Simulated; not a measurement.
Is this CrGe₄Mo stable against decomposition?

Theory: DFT PBE, scalar-relativistic, plane waves, PAW. Settings: cutoff 420 eV, Γ-centred meshes spaced at most about 0.3 Å⁻¹, and about 0.25 Å⁻¹ or finer for metals (2π included), Gaussian smearing. No spin polarisation.

Formation energies are uncorrected and refer to the elements' standard structures at the same level.

These are static total energies at zero pressure.

The competitors are the elements and 5 reference phases of this chemical system (from databases or known types: Cr5Ge3, CrMo, Ge2Mo, Ge3Mo5, GeMo3), relaxed at the same level; other known phases may be missing.

The candidate was reached from: Cr/Mo ordered on a cell of Ge2Mo.

```
CELL_PARAMETERS angstrom
2.32776 -4.09281 0.00000
2.32776 4.09281 0.00000
0.00000 0.00000 4.65373
ATOMIC_POSITIONS crystal
Cr 0.00000 0.00000 0.00000
Ge 0.66190 0.33810 0.00000
Ge 0.15997 0.84003 0.50000
Ge 0.33810 0.66190 0.00000
Ge 0.84003 0.15997 0.50000
Mo 0.50000 0.50000 0.50000
```

Problem. Is it stable, and against what?

Solution. Not stable. Its formation energy is -0.023 eV/atom. The lowest competing mixture at this composition is this:

```json
{"phase": "Cr", "space group": "-", "source": "element", "share of atoms": "0.1667", "ΔE_f (eV/atom)": "-0.0003"}
{"phase": "Ge", "space group": "-", "source": "element", "share of atoms": "0.3333", "ΔE_f (eV/atom)": "-0.0032"}
{"phase": "Ge2Mo", "space group": "Pnma (No. 62)", "source": "Materials Project", "share of atoms": "0.5000", "ΔE_f (eV/atom)": "-0.162"}
```

The lowest database cells of Cr (-0.0003) and Ge (-0.0032) lie slightly below the reference, hence the non-zero entries.

The mixture lies at -0.082 eV/atom, and the candidate lies 59 meV/atom above it. The candidate matches no cell in the subsets of the Crystallography Open Database and the Materials Project at hand. It is metastable at best. Whether it is a true minimum wasn't tested by phonons. It holds Ge–Ge bonds in all directions (shortest 2.62 Å).
